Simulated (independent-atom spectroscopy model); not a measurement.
**Photoelectron survey of ErTlSe₂**

Material: ErTlSe₂, density 7.699 g/cm³ (from a DFT-relaxed cell). Simulated without chemical shifts from Dirac-Slater cross sections, dipole angular factors and TPP-2M paths; analyser transmission is flat. The TPP-2M gap parameter is set to 0, which shortens the paths if the solid is an insulator. Listed are full shells bound by more than 14 eV, with kinetic energy above 150 eV and area above 1 % of the strongest (a doublet is listed only if both partners pass the cuts on binding and kinetic energy, and then whole if its stronger partner passes 1 %); Auger lines and the 2s levels of N, O and F are left out, and shallow levels are bands in real solids.

Conditions: photon energy 1253.6 eV, 90° between source and analyser.

| binding energy (eV) | assignment | relative intensity |
| --- | --- | --- |
| 24.7 | Er 5p3/2 | 4.8 |
| 31.4 | Er 5p1/2 | 2.2 |
| 50.6 | Er 5s | 2.6 |
| 54.6 | Se 3d5/2 | 26.6 |
| 55.5 | Se 3d3/2 | 18.3 |
| 73.5 | Tl 5p3/2 | 9.6 |
| 94.6 | Tl 5p1/2 | 3.7 |
| 117.8 | Tl 4f7/2 | 100.0 |
| 122.2 | Tl 4f5/2 | 78.0 |
| 136.0 | Tl 5s | 4.1 |
| 160.7 | Se 3p3/2 | 49.8 |
| 166.5 | Se 3p1/2 | 25.5 |
| 167.6 | Er 4d | 93.7 |
| 229.6 | Se 3s | 22.7 |
| 320.2 | Er 4p3/2 | 29.1 |
| 366.2 | Er 4p1/2 | 12.0 |
| 385.0 | Tl 4d5/2 | 72.4 |
| 405.7 | Tl 4d3/2 | 46.1 |
| 449.8 | Er 4s | 10.5 |
| 609.5 | Tl 4p3/2 | 28.4 |
| 720.5 | Tl 4p1/2 | 7.7 |
| 846.2 | Tl 4s | 7.2 |

Q: How do the shares of the listed intensity compare with the atomic fractions?

A: Tl: 54.5 % of the intensity, 25.0 % of the atoms; Er: 23.7 % of the intensity, 25.0 % of the atoms; Se: 21.8 % of the intensity, 50.0 % of the atoms. Subshell cross sections and mean free paths differ from peak to peak.
